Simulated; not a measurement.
# Mg2Br3: balancing the decomposition

The calculation used an electronic-structure code, DFT PBE, scalar-relativistic, plane waves, PAW. All cells share a 420 eV cutoff and Γ-centred k meshes spaced at most about 0.3 Å⁻¹ (about 0.25 or finer for metals, 2π included). No spin polarisation.

Formation energies are uncorrected and refer to the elements' standard structures at the same level. The references include crystalline Br.

These are static total energies at zero pressure. No dispersion correction is applied, so the spacing and binding between layers, chains or molecules are poorly described (MgBr2 P-3m1). In Mg2Br3 Pm-3m an odd number of electrons in the primitive cell allows no gap without spin; a larger cell or a magnetic state could open one. The reference form of Br is held partly by dispersion forces, which this level lacks.

A trial structure of Mg2Br3 (reached from: random cell; relaxed: space group Pm-3m (No. 221), a = 5.259 Å) has a formation energy of -0.903 eV/atom. At its composition the lowest mixture among the elements and 1 reference phase computed alike (others may be missing) consists of these:

| phase | source | ΔE_f (eV/atom) |
| --- | --- | --- |
| Mg (solid) | element | -0.002 |
| MgBr2 (P-3m1) | Materials Project | -1.510 |

The lowest database cell of Mg (-0.002) lies slightly below the reference, hence the non-zero entry.

Question: Write the balanced decomposition and find its energy per atom, per formula unit and per mole of formula units.

Answer: Balancing Mg and Br gives 2 Mg2Br3 → Mg + 3 MgBr2. The left side holds 10 atoms, and the products take 1/10 (Mg) and 9/10 (MgBr2) of them. The mixture therefore lies at 1/10 × (-0.002) + 9/10 × (-1.510) = -1.359 eV/atom. The reaction energy is -1.359 − (-0.903) = -0.456 eV/atom. Times 5 atoms that is -2.280 eV per Mg2Br3, and times 96.485 it is -220 kJ per mole of Mg2Br3. Decomposition is downhill, so the trial structure is unstable against this mixture.
